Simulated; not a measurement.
MgCo₃BiO₈, one structure, two calculations

Cell: a computed structure from the Materials Project (it need not be an observed phase), atoms as given.

```cif
data_MgCo3BiO8
_symmetry_space_group_name_H-M 'P-1'
_symmetry_Int_Tables_number 2
_cell_length_a 5.7733
_cell_length_b 5.7801
_cell_length_c 6.5213
_cell_angle_alpha 64.036
_cell_angle_beta 63.760
_cell_angle_gamma 60.469
loop_
_atom_site_label
_atom_site_type_symbol
_atom_site_symmetry_multiplicity
_atom_site_Wyckoff_symbol
_atom_site_fract_x
_atom_site_fract_y
_atom_site_fract_z
Mg Mg 1 a 0.0000 0.0000 0.0000
Co2 Co 1 c 0.0000 0.5000 0.0000
Co3 Co 1 d 0.5000 0.0000 0.0000
Co4 Co 1 e 0.5000 0.5000 0.0000
Bi Bi 1 h 0.5000 0.5000 0.5000
O6 O 2 i 0.2428 0.7076 0.8170
O7 O 2 i 0.7074 0.2361 0.8179
O8 O 2 i 0.7208 0.7211 0.8306
O9 O 2 i 0.2426 0.2324 0.8200
```

One atom of each set is listed.

First run. All values are calculated (DFT, PBE, plane waves and PAW, scalar-relativistic, collinear spin, 420 eV cutoff, Γ-centred 5×5×4 k-points, Fermi–Dirac smearing 0.02 eV), not measured. Start moments as typed (μB): 4 on each Co, none on the rest. The program fits them to the shells of the files, so those used differ somewhat.

```
site  V_zz (10²¹ V/m²)     η  m (μB)
  Mg              0.48  0.25    0.00
 Co2             -3.82  0.29    0.12
 Co3             -3.48  0.41    0.15
 Co4             -4.38  0.57    0.27
  Bi             -38.5  0.13    0.00
  O6             -4.37  0.26    0.01
  O7             -4.50  0.28    0.01
  O8             -3.48  0.07    0.05
  O9             -4.57  0.30    0.00
```

Second run. The same atoms and settings, except that the mesh is 7×7×6 and the Fermi–Dirac smearing is 0.05 eV.

Q: Given the first result, estimate the second.

A: 

```csv
site,V_zz,η,change of V_zz,m (μB)
Mg,0.49,0.24,+0.01,0.00
Co2,-3.49,0.36,+0.33,0.15
Co3,-3.13,0.51,+0.35,0.17
Co4,-4.08,0.62,+0.30,0.26
Bi,-38.5,0.13,-0.02,0.00
O6,-4.39,0.27,-0.02,0.01
O7,-4.52,0.30,-0.02,0.01
O8,-3.45,0.06,+0.03,0.05
O9,-4.60,0.31,-0.03,0.01
```

The largest change of V_zz is on Co3, from -3.48 to -3.13. In per cent, |V_zz| changes by -10 to -7 on Co, 0 on Bi, -1 to +1 on O (all sites that start above 2).

The largest force is 0.5 eV/Å, so the atoms aren't at the calculated equilibrium and relaxing them would move these values. Spin–orbit coupling is left out, which by the program's warning shifts gradients at and beside heavy atoms such as Bi by some per cent, and by up to a factor of two. Semilocal functionals can leave a metal where correlation in the d or f shell opens a gap in the real compound, and that would change the values at and beside Co. With these PAW files V_zz is typically within 2 to 3 % of all-electron values, but misses above 10 % occur on Co. The run lost most of its start moments on Co; a state with other moments may lie lower. The magnetic order is the one that the run reached from its start moments, not necessarily the measured one (the real compound may not order at all).

Cost: of two timed runs behind this (inputs of 13 atoms), the shorter needed 4.9 min of wall time and the longer 13 min, on one thread of Arm Neoverse V1. Launch command: `dft run input.yaml --threads 1 --pin off --max-ram 3072MiB --backend cpu --events-out ev --progress --plain --runs-dir out`. The hosts were shared with other jobs. The program was a development build.
